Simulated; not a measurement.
SiMo3:
```cif
data_Mo6Si2
_chemical_formula_sum 'Mo6 Si2'
_space_group_name_H-M_alt 'Pm-3n'
_space_group_IT_number 223
_space_group_name_Hall '-P 4n 2 3'
_cell_length_a 4.83265
_cell_length_b 4.83265
_cell_length_c 4.83265
_cell_angle_alpha 90.000
_cell_angle_beta 90.000
_cell_angle_gamma 90.000
loop_
_atom_site_label
_atom_site_type_symbol
_atom_site_symmetry_multiplicity
_atom_site_Wyckoff_symbol
_atom_site_fract_x
_atom_site_fract_y
_atom_site_fract_z
_atom_site_occupancy
Mo1 Mo 6 c 0.00000 0.50000 0.25000 1
Si1 Si 2 a 0.00000 0.00000 0.00000 1
```

Relaxed with LDA.

Question: Decompose the optical modes at the zone centre into irreducible representations, and say which are infrared and Raman allowed.

Answer: Point group m-3m: Γ_opt = A2g + Eg + T1g + 2T1u + T2g + 2T2u. Infrared: T1u. Raman: Eg, T2g.

Question: Assign frequencies (DFPT, LDA in a plane-wave PAW code).

Answer: T1u 146, T2u 195, T1g 205, T2g 220, A2g 295, Eg 309, T1u 319, T2u 343 cm⁻¹.

The LDA relaxation kept the symmetry of its start; of distortions, only those at the zone centre were tested. No spin polarisation was allowed. As this level gives no gap, phonon frequencies hold no LO–TO term and depend on the k-mesh and smearing (Fermi–Dirac, 0.1 eV here).

Potentials: the later of the program's two PAW sets.
